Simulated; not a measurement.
Data:

Ti$_{2}$N (anti-rutile)

```yaml
crystal:
  lattice:
    - [4.86117, 0.00000, 0.00000]
    - [0.00000, 4.86117, 0.00000]
    - [0.00000, 0.00000, 2.97960]
  atoms:
    - { symbol: Ti, position: [0.79698, 0.20302, 0.50000] }
    - { symbol: Ti, position: [0.20302, 0.79698, 0.50000] }
    - { symbol: Ti, position: [0.29698, 0.29698, 0.00000] }
    - { symbol: Ti, position: [0.70302, 0.70302, 0.00000] }
    - { symbol: N, position: [0.50000, 0.50000, 0.50000] }
    - { symbol: N, position: [0.00000, 0.00000, 0.00000] }
```

The atoms are displaced by Q × the pattern below (from a DFPT mode at Γ, largest move 1; Q in Å), at fixed cell.

```json
[
 {"atom": "Ti1", "x": "0.000", "y": "0.000", "z": "1.000"},
 {"atom": "Ti2", "x": "0.000", "y": "0.000", "z": "1.000"},
 {"atom": "Ti3", "x": "0.000", "y": "0.000", "z": "-1.000"},
 {"atom": "Ti4", "x": "0.000", "y": "0.000", "z": "-1.000"},
 {"atom": "N5", "x": "0.000", "y": "0.000", "z": "-0.935"},
 {"atom": "N6", "x": "0.000", "y": "0.000", "z": "0.935"}
]
```

Method: LDA (plane waves to 420 eV, PAW, scalar-relativistic). k mesh 10×10×16 (Γ-centred), Fermi-Dirac smearing 0.05 eV. E stands for the smeared free energy. With partly filled bands, energies and forces of such displacements shift with the k mesh and the smearing. The PAW data are the program's earlier set. Ti2N is run without spin polarisation. Ti2N was relaxed with its symmetry unable to fall. ΔE is measured from the undisplaced structure.

The scan covers Q from -0.180 to 0.180 Å in 13 points.

Which space group does the distorted structure have?

P-42_1m (No. 113), lowered from P4_2/mnm.

Is this a single well or a double well?

A single well with its minimum at or next to zero displacement.

Is the energy the same for equal positive and negative displacements?

Even: the same for both signs.

What is the energy change at Q = 0.180 Å?

932 meV/cell.

What harmonic wavenumber does the curvature at Q = 0 give?

278 cm⁻¹.

(For displaced atoms, the force is minus the slope of the energy, and its curvature is a force constant, which sets phonon frequencies.)
